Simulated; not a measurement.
Crystals of one space group, with the same sites and like axis ratios (I4_1md), relaxed and computed with DFT-PBE with PAW potentials.

| crystal | a (Å) | V (Å³/atom) | ΔH_f (eV/atom) | spin order and moments (μB) |
|---|---|---|---|---|
| MnGe | 3.403 | 14.54 | 0.03 | antiferromagnetic; net 0.00 per atom; largest site about 2.7 |
| WN | 2.892 | 10.32 | -0.11 | not spin-polarised |
| SiW | 3.367 | 15.19 | -0.10 | not spin-polarised |
| TaGe | 3.477 | 18.09 | -0.02 | not spin-polarised |
| GeW | ___ | ___ | ___ | not spin-polarised |

Q: What belongs in the gaps?

A: 
- GeW, a (Å): 3.445
- GeW, V (Å³/atom): 16.31
- GeW, ΔH_f (eV/atom): 0.21

Spin orders computed, not proven ground states: MnGe, I4_1md (Mn on 4a, Ge on 4a) antiferromagnetic. Constructed cells (a structure type filled with these elements, in neither database checked): MnGe, I4_1md (Mn on 4a, Ge on 4a); WN, I4_1md (W on 4a, N on 4a); SiW, I4_1md (W on 4a, Si on 4a); TaGe, I4_1md (Ta on 4a, Ge on 4a); GeW, I4_1md (W on 4a, Ge on 4a). All cells were relaxed under the symmetry of their starts (and spin orders); stability against distortions was not tested throughout. Rows with no word on spin ran without spin polarisation. Scalar-relativistic: spin–orbit coupling is off unless named, which matters more the heavier the elements.

Potentials: the later of the program's two PAW sets.

Formation energies count from the lowest solids of the elements computed at the same level, not from gases.
